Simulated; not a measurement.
ReO$_{2}$F$_{6}$: settings compared

The command:

```bash
dft run input.yaml --threads 1 --pin off --max-ram 2560MiB --backend cpu --events-out ev --progress --plain --runs-dir out
```

The input file (plane waves):

```yaml
crystal:
  lattice:
    - [2.51440756, 4.35507876, 0.0]
    - [-2.51440756, 4.35507876, 0.0]
    - [0.0, 0.0, 3.94418603]
  atoms:
    - { symbol: F, position: [0.1617, 0.6766, 0.7724] }
    - { symbol: F, position: [0.1617, 0.1617, 0.7724] }
    - { symbol: F, position: [0.6766, 0.1617, 0.7724] }
    - { symbol: F, position: [0.8383, 0.3234, 0.2276] }
    - { symbol: F, position: [0.3234, 0.8383, 0.2276] }
    - { symbol: F, position: [0.8383, 0.8383, 0.2276] }
    - { symbol: Re, position: [0.0, 0.0, 0.0] }
    - { symbol: O, position: [0.3333, 0.3334, 0.3007] }
    - { symbol: O, position: [0.6667, 0.6666, 0.6993] }
  symmetry: { tolerance: 0.0003 }
kpoints:
  mp_grid: { grid: [4, 4, 5], shift: [0, 0, 0] }
magnetization:
  spin_polarized: false
scf:
  occupations: { method: fermi_dirac }
hamiltonian:
  pseudopotentials: { kind: paw }
  xc: r2scan
basis:
  ecutwfc: 500
output:
  forces: true
  stress: true
  eigenvalues: true
  write_density: true
  write_potential: true
  elf: true
  volumetric_format: npy
```

Origin of the cell: a known structure type with other elements, at an estimated volume, so it need not be a known compound.

The smearing width isn't typed, so it takes its default of 0.1 eV.

Output of this run (shortened):

```
Warning: the atoms were moved onto the symmetric positions of the space group found under crystal.symmetry.tolerance 3.0e-4 (fractional; no operation is sought that the atoms, as they stand i […]
Pseudopotentials: kind: paw
Pseudopotential: F, paw, valence charge 7, recommended cutoff 500 eV (meta_gga), F.paw
Pseudopotential: Re, paw, valence charge 15, recommended cutoff 500 eV (meta_gga), Re.paw
Pseudopotential: O, paw, valence charge 6, recommended cutoff 500 eV (meta_gga), O.paw
Functional definition: r2SCAN
  exchange = r2scan_x(k0 = k0, k1 = k1, a1 = a1)
  correlation = r2scan_c
Crystal: 9 atoms, lattice volume = 86.381 Å³
Basis set: ecut = 500 eV, 2241 PW (Γ), exchange–correlation on 160×160×120 points (64 copies of the dense FFT grid, shifted against one another)
Bands: 44, of which v1, the nominal top of the filled ones, is band 35 counted from 1 (34 counted from 0)
[… 12 lines left out …]
Initial density: superposition of atomic densities (neutral atoms: chi_scale 0, normalization atom), corrected by the library's trained network
Functional: x = r2scan, c = r2scan; τ floored in thin density (d = 2e-4 eV/Å³)
SCF iter   1: F=—  HF=-16856.527056 eV  Δρ=3.64e-2  dr2=1.81e0  dr2_τ=8.85e-1  defer=9
SCF iter   2: F=—  HF=-16856.430944 eV  Δρ=3.26e-2  dr2=6.79e-1  dr2_τ=1.22e-1  defer=25
SCF iter   3: F=—  HF=-16856.354804 eV  Δρ=1.87e-2  dr2=4.19e-1  dr2_τ=9.62e-3  defer=25
SCF iter   4: F=—  HF=-16856.293146 eV  Δρ=1.95e-2  dr2=1.92e-1  dr2_τ=4.54e-3  defer=17
SCF iter   5: F=—  HF=-16856.264156 eV  Δρ=4.23e-3  dr2=1.63e-2  dr2_τ=4.09e-3  defer=14
SCF iter   6: F=—  HF=-16856.261109 eV  Δρ=1.22e-3  dr2=9.45e-4  dr2_τ=8.94e-5  defer=14
SCF iter   7: F=—  HF=-16856.260976 eV  Δρ=2.26e-4  dr2=3.19e-5  dr2_τ=2.88e-6  defer=14
SCF iter   8: F=—  HF=-16856.260978 eV  Δρ=4.90e-5  dr2=4.35e-6  dr2_τ=2.54e-7  defer=14
SCF iter   9: F=—  HF=-16856.260978 eV  Δρ=2.42e-5  dr2=7.97e-7  dr2_τ=9.44e-8  defer=14
SCF iter  10: F=—  HF=-16856.260978 eV  Δρ=9.27e-6  dr2=1.16e-7  dr2_τ=1.50e-9  defer=14
SCF iter  11: F=-16856.260978 eV  HF=-16856.260978 eV  Δρ=1.54e-6  dr2=3.52e-9  dr2_τ=4.21e-11
SCF 1 converged in 11 iterations: F = -16856.260978 eV  dr2 = 3.52e-9
SCF converged after 11 iterations
Free energy (F): -16856.260978 eV
Harris-Foulkes:  -16856.260978 eV  (|F-HF|=3.10e-9)
Internal energy: -16855.765517 eV  (E = F + TS)
E sigma→0 (E₀):  -16856.013248 eV
Entropy (-TS):   -0.495461 eV (-55.051 meV/atom)
Fermi energy:    6.739110 eV
--- Per-component energies (eV) ---
  E_band       = -636.957358
  E_kinetic    = 2158.944950
  E_local      = -5776.580206  (includes V_loc(G=0)·N_el)
  E_nonlocal   = 579.398127
  E_hartree    = 2095.370944
  E_xc         = -1006.036394
  E_vxc        = -1242.452758  (∫ρ·V_xc dr)
  E_paw        = -10224.427918  (= ΣΔE_a)
  E_vpaw       = -628.075554  (= ΣTr[D̂ρ^β])
  E_aug_tail   = 0.007943  (compensation charges beyond the density's cutoff)
  E_vtau       = 81.056402  (kinetic-family band-sum trace: ∫τ·v_τ [+ j·A + Jᵃ·Aᵃ] dr)
  E_ewald      = -4681.719862
  E_core_change = -0.723102  (= ΣΔE_core)
  E_smearing   = -0.495461  (= −TS)
  Σ components = -16856.260978   (vs F -16856.260978, Δ=0.00e0)
--- Forces (eV/Å), atoms counted from 1 ---
  atom   1  F      5.531370    -3.193538    -4.853908
[… 3 lines left out …]
  atom   5  F      5.531370     3.193538     4.853908
  atom   6  F     -0.000000    -6.387076     4.853908
  atom   7  Re    -0.000000     0.000000     0.000000
  atom   8  O     -0.000000    -0.000000    -0.614611
  atom   9  O     -0.000000     0.000000     0.614611
  max |Σ_I F_I| component: 2.66e-15 eV/Å
--- Stress (GPa, compression-positive) ---
       64.565333       0.000000       0.000000
        0.000000      64.565333       0.000000
        0.000000       0.000000      70.360744
  P = ⅓ Tr σ = 66.4971 GPa (664.971 kbar)
```

The same input was run again with these changes:

1. `basis.ecutrho_ratio` default → 4
2. `kpoints.mp_grid.grid` [4, 4, 5] → [1, 1, 2]; `total_charge` default → -1
3. `scf.eigensolver.kind` default → davidson; `basis.precision` default → f64
4. `crystal.lattice` scaled; `scf.max_iter` default → 80

```json
{"run": "base", "end": "converged", "SCF iterations": "11", "P (GPa)": "66.50", "max force component (eV/Å)": "6.387", "moment (μB)": "–", "ΔE(σ→0) (meV/atom)": "0"}
{"run": "1", "end": "converged", "SCF iterations": "11", "P (GPa)": "66.50", "max force component (eV/Å)": "6.387", "moment (μB)": "–", "ΔE(σ→0) (meV/atom)": "0.00"}
{"run": "2", "end": "converged", "SCF iterations": "11", "P (GPa)": "–", "max force component (eV/Å)": "6.433", "moment (μB)": "–", "ΔE(σ→0) (meV/atom)": "–"}
{"run": "3", "end": "converged", "SCF iterations": "10", "P (GPa)": "66.50", "max force component (eV/Å)": "6.387", "moment (μB)": "–", "ΔE(σ→0) (meV/atom)": "0.00"}
{"run": "4", "end": "converged", "SCF iterations": "9", "P (GPa)": "992.02", "max force component (eV/Å)": "64.284", "moment (μB)": "–", "ΔE(σ→0) (meV/atom)": "–"}
```

Energies are compared only where functional, datasets, charge and starting cell are the same.

Not properties of the system: run 2 (too coarse or loose: `kpoints.mp_grid.grid` = [1, 1, 2]), run 4 (a lattice far too small).

Caveats of the base run: no moments, though an odd count or open d shells may carry them; no spin-orbit coupling, though heavy elements are present; the given cell is far from equilibrium, with atoms too close or a volume far off; the k mesh is coarse if the cell is a metal.

Run 2: charged cell with a uniform background, whose pressure depends on convention.

Time of the base run: 6.9 s of wall time on 1 CPU thread(s) of a shared host, from the program's own first density.
